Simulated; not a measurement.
PtS2:
```
PtS2
1.0
    1.71723     0.99144     4.88829
   -1.71723     0.99144     4.88829
    0.00000    -1.98288     4.88829
Pt S
1 2
Direct
  0.00240   0.00240   0.00240
  0.76064   0.76064   0.76064
  0.57026   0.57026   0.57026
```

This is the LDA-relaxed structure.

Question: All from LDA (plane waves, PAW), unless another level is named. Predict the electronic character.

Answer: metallic (no gap).

Question: And the density of states at the Fermi level?

Answer: 0.43 states/eV per atom (mean over ±0.08 eV).

Question: Next, the formation energy from the elements (no fitted shifts)?

Answer: 0.052 eV/atom.

Space group R3m. A made-up cell: these elements were put on the sites of a structure type; neither database checked (COD, Materials Project) lists it. COD files the formula under space group No. 164. Whether it is the stable phase at ambient conditions was not checked. Symmetry was held in the LDA relaxation; whether a distortion lowers the energy is not shown. No spin polarisation was allowed. A crystal of weakly bound layers computed without a dispersion correction: the cell and the soft elastic constants depend strongly on that. The references are the lowest solids computed at this level, not always the standard phases. Scalar-relativistic: spin–orbit coupling is off unless named, which matters more the heavier the elements.

Potentials: the earlier of the program's two PAW sets. The files were generated under PBE; for other functionals the program regenerates the frozen cores, and for LDA and PBEsol the local potential too.
